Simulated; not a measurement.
Y3Al2N5 and its competing phases

Theory: DFT PBE, scalar-relativistic, plane waves, PAW. All cells share a 420 eV cutoff and Γ-centred k meshes spaced at most about 0.3 Å⁻¹ (2π included). No spin polarisation.

The zero of energy is the elements' standard structures at the same level (N₂ as a molecule); no fitted shifts are applied.

All energies are static (0 K, no zero-point motion).

The competitors are the elements and 11 reference phases of this chemical system (from databases or known types, among them AlN, Y2Al, Y2AlN3, Y3Al, Y3Al2, Y5Al3, YAl, YAl2), relaxed at the same level; other known phases may be missing.

The candidate was reached from: Y and Al ordered on rock salt sites.

Space group I4/mmm (No. 139). a = 3.342 Å, b = 3.342 Å, c = 22.966 Å, α = 90.00°, β = 90.00°, γ = 90.00°
```tsv
atom	site	symmetry	x	y	z
Y	4e	4mm	0.5000	0.5000	0.1941
Y	2b	4/mmm	0.5000	0.5000	0.0000
Al	4e	4mm	0.5000	0.5000	0.4016
N	4e	4mm	0.5000	0.5000	0.3101
N	4e	4mm	0.0000	0.0000	0.4017
N	2a	4/mmm	0.0000	0.0000	0.0000
```

The lowest competing mixture at this composition:

```tsv
phase	space group	source	share of atoms	ΔE_f (eV/atom)
AlN	P6_3mc (No. 186)	COD	0.4000	-1.368
YN	Fm-3m (No. 225)	textbook type	0.6000	-1.699
```

Question: What are the hull's energy here, the candidate's formation energy and its margin?

Answer: The hull lies at -1.567 eV/atom, the weighted sum of the last column. The candidate has -1.137 eV/atom, which is 0.43 eV/atom above it. The candidate matches no cell in the subsets of the Crystallography Open Database and the Materials Project at hand. The margin is far too high for a likely synthesis.
